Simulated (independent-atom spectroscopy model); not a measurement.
## Gd₂Ni₇: calculated X-ray and electron spectroscopy data

Density 9.462 g/cm³ (from a DFT-relaxed cell); formula mass 725 g/mol; mass fractions Gd 43.4 %, Ni 56.6 %.

**X-ray fluorescence.** Calculated with the Sherman equation for a thick sample under monochromatic light: primary fluorescence only, ideal detector. Only a fixed set of main lines is modelled (Kα, Kβ; from Sc Lℓ, Lη, Lα, Lβ1-4,6,15, Lγ1-3; from Gd Mα and Mβ, which are rough), and Siegbahn partners within 80 eV are merged at their weighted mean. Lines under 1 keV or 0.3 % are left out.

Conditions: 12 keV photons, incidence 90°, take-off 30° from the surface.

```tsv
energy (keV)	assignment	relative intensity	depth (μm)
5.362	Gd Lℓ	0.65	1.8
6.050	Gd Lη	0.32	2.3
6.054	Gd Lα1,2	19.7	2.3
6.687	Gd Lβ4	2.3	2.7
6.713	Gd Lβ1	14.0	2.7
6.832	Gd Lβ3	3.4	2.8
7.102	Gd Lβ2,15	4.4	3.0
7.472	Ni Kα1,2	100.0	2.0
7.790	Gd Lγ1	2.0	2.2
8.098	Gd Lγ2,3	0.98	1.9
8.265	Ni Kβ1,3	13.5	2.0
```

The depth is the 1/e sampling depth of each line in this geometry.

**Photoelectron survey.** Simulated without chemical shifts from Dirac-Slater cross sections, dipole angular factors and TPP-2M paths; analyser transmission is flat. The TPP-2M gap parameter is set to 0, which shortens the paths if the solid is an insulator. Listed are full shells bound by more than 14 eV, with kinetic energy above 150 eV and area above 1 % of the strongest (a doublet is listed only if both partners pass the cuts on binding and kinetic energy, and then whole if its stronger partner passes 1 %); Auger lines and the 2s levels of N, O and F are left out, and shallow levels are bands in real solids.

Conditions: photon energy 1253.6 eV, 90° between source and analyser.

| binding energy (eV) | assignment | relative intensity |
| --- | --- | --- |
| 20.0 | Gd 5p | 3.4 |
| 36.0 | Gd 5s | 1.2 |
| 66.2 | Ni 3p3/2 | 21.9 |
| 68.0 | Ni 3p1/2 | 11.3 |
| 110.8 | Ni 3s | 12.9 |
| 142.6 | Gd 4d | 38.3 |
| 271.0 | Gd 4p3/2 | 12.7 |
| 286.0 | Gd 4p1/2 | 5.5 |
| 378.6 | Gd 4s | 4.8 |
| 852.7 | Ni 2p3/2 | 100.0 |
| 870.0 | Ni 2p1/2 | 49.9 |
| 1008.6 | Ni 2s | 25.7 |

**Photon attenuation.** Mixture-rule values, computed from tabulated elemental coefficients (Elam et al. 2002): photoabsorption, coherent and incoherent scattering.

```csv
hν (keV),μ/ρ (cm²/g),half-value layer (mm),photo (%),coherent (%),incoherent (%)
2.57,1408,0.000520,99.6,0.4,0.0
17.48,53.40,0.0137,97.5,2.3,0.2
20,37.15,0.0197,96.9,2.8,0.3
21.4,30.90,0.0237,96.6,3.1,0.3
59.54,6.072,0.121,94.5,3.4,2.0
100,1.600,0.458,87.1,5.4,7.5
300,0.1698,4.31,38.5,6.8,54.7
578,0.08803,8.32,13.9,3.7,82.4
661.7,0.07987,9.17,11.1,3.1,85.7
```
